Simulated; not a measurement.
**Computed properties of PtRhN2**

PtRhN$_{2}$:
```yaml
crystal:
  lattice:
    - [1.47095, 0.84925, 6.21394]
    - [-1.47095, 0.84925, 6.21394]
    - [0.00000, -1.69850, 6.21394]
  atoms:
    - { symbol: Rh, position: [0.50000, 0.50000, 0.50000] }
    - { symbol: Pt, position: [0.00000, 0.00000, 0.00000] }
    - { symbol: N, position: [0.89545, 0.89545, 0.89545] }
    - { symbol: N, position: [0.10455, 0.10455, 0.10455] }
```

Space group R-3m (No. 166); conventional cell a = b = 2.9419 Å, c = 18.6418 Å, α = β = 90.00°, γ = 120.00°.

Method: the unnamed program at the PBE level (PAW). Geometry: relaxed at this level of theory. Other levels are named where they apply.

**Cell and energy**

```json
{
 "volume_per_atom": "11.64 Å³",
 "density": "11.62 g/cm³",
 "Formation energy from the elements (no fitted shifts)": "0.57 eV/atom"
}
```

**Electronic structure**

```json
{
  "electronic_character": "metallic (no gap)",
  "Density of states at the Fermi level": "0.79 states/eV per atom (mean over ±0.08 eV)"
}
```

**Magnetism**

```json
{
  "magnetic_order": "non-magnetic (starting moments vanished)"
}
```

**Mechanics**

```json
{
  "Bulk modulus (Birch–Murnaghan fit)": "214 GPa",
  "Pressure derivative B′": "4.6"
}
```

The start of the workflow was typed in or built on a structure type; neither database checked (COD, Materials Project) lists it. Whether it is the stable phase at ambient conditions was not checked. The PBE relaxation kept the symmetry of its start; its stability against distortions is not shown here. The workflow began spin-polarised and lost its moments. Its formation energy is positive at this level, so the cell may be metastable or incomplete. The references are the lowest solids computed at this level, not always the standard phases (solids in place of the gases). Scalar-relativistic: spin–orbit coupling is off unless named, which matters more the heavier the elements.

Potentials: the later of the program's two PAW sets.
